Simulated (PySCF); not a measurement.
A molecule has these computed properties:

| Property | Value |
|---|---|
| dipole moment (B3LYP/def2-TZVPD, PySCF; gas phase, geometry PBE0-D3(BJ)/def2-SVP) | 2.19 D |
| mean static polarisability (PBE/def2-TZVPD, PySCF; gas phase, geometry PBE0-D3(BJ)/def2-SVP) | 31.3 bohr³ |
| dipole moment (PBE/def2-TZVPD, PySCF; gas phase, geometry PBE0-D3(BJ)/def2-SVP) | 2.06 D |
| orbital gap (B3LYP/def2-TZVPD, PySCF; gas phase, geometry PBE0-D3(BJ)/def2-SVP) | 9.53 eV |
| highest occupied level (PBE/def2-TZVPD, PySCF; gas phase, geometry PBE0-D3(BJ)/def2-SVP) | -7.91 eV |
| mean static polarisability (B3LYP/def2-TZVPD, PySCF; gas phase, geometry PBE0-D3(BJ)/def2-SVP) | 30.0 bohr³ |
| orbital gap (PBE/def2-TZVPD, PySCF; gas phase, geometry PBE0-D3(BJ)/def2-SVP) | 7.70 eV |
| highest occupied level (B3LYP/def2-TZVPD, PySCF; gas phase, geometry PBE0-D3(BJ)/def2-SVP) | -9.44 eV |

Question: To which candidate do these values belong?
(A) CH4Ge (SMILES [CH3][GeH])
(B) C2H4F2 (SMILES CC(F)F)
(C) H4F2W (SMILES [F][WH4][F])
(D) CH6HfO (SMILES C[O][HfH3])

Answer: B, C2H4F2 (SMILES CC(F)F). The others differ: CH6HfO (SMILES C[O][HfH3]) has orbital gap 4.30 eV (PBE/def2-TZVPD, PySCF; gas phase, geometry B3LYP-D3(BJ)/def2-SVP) and highest occupied level -6.56 eV (PBE/def2-TZVPD, PySCF; gas phase, geometry B3LYP-D3(BJ)/def2-SVP); H4F2W (SMILES [F][WH4][F]), run as a singlet at a geometry that is not a minimum, has dipole moment 0.18 D (PBE/def2-TZVPD, PySCF; gas phase, geometry PBE0-D3(BJ)/def2-TZVP) and orbital gap 2.39 eV (PBE/def2-TZVPD, PySCF; gas phase, geometry PBE0-D3(BJ)/def2-TZVP); CH4Ge (SMILES [CH3][GeH]) has dipole moment 0.74 D (B3LYP/def2-TZVPD, PySCF; gas phase, geometry ωB97X-D3(BJ)/def2-TZVP) and orbital gap 3.41 eV (B3LYP/def2-TZVPD, PySCF; gas phase, geometry ωB97X-D3(BJ)/def2-TZVP).
